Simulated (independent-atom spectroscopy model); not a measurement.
**X-ray reflectivity of Au / SiO₂**

Simulated: specular X-ray reflectivity by Parratt recursion with Névot-Croce roughness and Henke factors; no beam divergence or background; θ is the grazing angle of incidence, not 2θ. Photon energy 10000 eV; layers from the top.

```
layer  density (g/cm³)  thickness (nm)  roughness of its top (nm)
   Au            17.65            6.32                       0.71
 SiO₂              2.2       substrate                       0.26
```

(θ (°), log₁₀ R): (0.100, -0.02), (0.150, -0.03), (0.200, -0.05), (0.250, -0.08), (0.300, -0.13), (0.350, -0.19), (0.400, -0.29), (0.450, -0.45), (0.500, -0.68), (0.550, -1.01), (0.600, -1.48), (0.650, -2.21), (0.700, -4.62), (0.750, -2.74), (0.800, -2.33), (0.850, -2.21), (0.900, -2.22), (0.950, -2.33), (1.000, -2.51), (1.050, -2.77), (1.100, -3.13), (1.150, -3.58), (1.200, -3.89), (1.250, -3.73), (1.300, -3.52), (1.350, -3.42), (1.400, -3.40), (1.450, -3.45), (1.500, -3.55), (1.550, -3.69), (1.600, -3.87), (1.650, -4.05), (1.700, -4.19), (1.750, -4.26), (1.800, -4.27), (1.850, -4.26), (1.900, -4.27), (1.950, -4.30), (2.000, -4.35), (2.050, -4.43)

The reflectivity stays below one half from 0.45° on. Away from its ends the grid shows 2 minima deeper than 0.02 in log₁₀ R, and log₁₀ R is -4.4 at 2.05°.
